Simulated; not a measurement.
TeO2 (P2_12_12_1), relaxed with PBE (plane waves, PAW): a = 4.502 Å, b = 5.142 Å, c = 8.841 Å, α = β = γ = 90.00°.

- gap (eV) = 2.93
- ΔH_f (eV/atom) = -0.96

**Question.** The same phase is relaxed and computed with r²SCAN in the same code. What are the cell and these values now?

**Answer.** a = 4.4347 Å, b = 4.8837 Å, c = 8.7804 Å, α = 90.00°, β = 90.00°, γ = 90.00°.

- gap (eV) = 3.50
- ΔH_f (eV/atom) = -1.03

Standing as an ambient phase not checked: TeO2, P2_12_12_1 (Te on 4a, O on 4a, O on 4a). All cells were relaxed under the symmetry of their starts (and spin orders); stability against distortions was not tested throughout. Spin–orbit coupling is left out wherever it is not named.

Potentials: the earlier of the program's two PAW sets. The files were generated under PBE; for other functionals the program regenerates the frozen cores, and for LDA and PBEsol the local potential too.

The program is a plane-wave DFT code.

Formation energies count from the lowest solids of the elements computed at the same level, not from gases.
